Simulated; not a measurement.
Given:

CdGa2Se4:
Space group I-4 (No. 82); a = 5.7253 Å, b = 5.7253 Å, c = 10.7846 Å, α = 90.00°, β = 90.00°, γ = 90.00°

| atom | site | symmetry | x | y | z |
|---|---|---|---|---|---|
| Cd | 2a | -4.. | 0.0000 | 0.0000 | 0.0000 |
| Ga | 2d | -4.. | 0.5000 | 0.0000 | 0.2500 |
| Ga | 2b | -4.. | 0.0000 | 0.0000 | 0.5000 |
| Se | 8g | 1 | 0.2229 | 0.2445 | 0.3601 |
(The calculation used a cell of 7 atoms; values per cell refer to that cell.)

This is the PBEsol-relaxed structure.

All from PBEsol in a plane-wave PAW code, unless another level is named. Estimate the Born charges (a third of the trace).

Cd +2.22, Ga +2.58 to +2.63, Se -1.86 e.

Give the Bader charges.

Cd +0.67, Ga +0.94, Se -0.64 e.

And the electronic dielectric constant ε∞ (DFPT)?

7.79 (xx = yy), 7.82 (zz).

The first step of the workflow began from a Materials Project structure, measured or hypothetical; the Crystallography Open Database files this formula in space group No. 82, but the cells were not matched. Whether it is the stable phase at ambient conditions was not checked. Symmetry was held in the PBEsol relaxation; its stability against distortions is not shown here. Scalar-relativistic: spin–orbit coupling is off unless named, which matters more the heavier the elements.

Potentials: the later of the program's two PAW sets.
